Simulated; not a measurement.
A starting guess for MoPd:

```
CELL_PARAMETERS angstrom
      2.74879     0.00000     0.00000
      0.00000     2.74879     0.00000
      0.00000     0.00000     3.80963
ATOMIC_POSITIONS crystal
  Pd 0.00000 0.00000 0.00000
  Mo 0.50000 0.50000 0.50000
```

Question: What pressure does PBE (plane waves, PAW) find here?

Answer: 16.5 GPa.

Question: Cell and atoms are relaxed under the start's symmetry. What changes?

Answer: The volume grows by 6.1 % and the energy changes by -91 meV/atom; space group P4/mmm. Structure at the end of this first relaxation, on a 12×12×9 k-mesh:
```
CELL_PARAMETERS angstrom
      2.71993     0.00000     0.00000
      0.00000     2.71993     0.00000
      0.00000     0.00000     4.12991
ATOMIC_POSITIONS crystal
  Pd 0.00000 0.00000 0.00000
  Mo 0.50000 0.50000 0.50000
```

The start of the workflow was typed in or built on a structure type; neither database checked (COD, Materials Project) lists it. Its standing as an ambient phase is unchecked. The cell was relaxed with PBE under the symmetry of its start; its stability against distortions is not shown here. The run is not spin-polarised.

Potentials: the later of the program's two PAW sets.
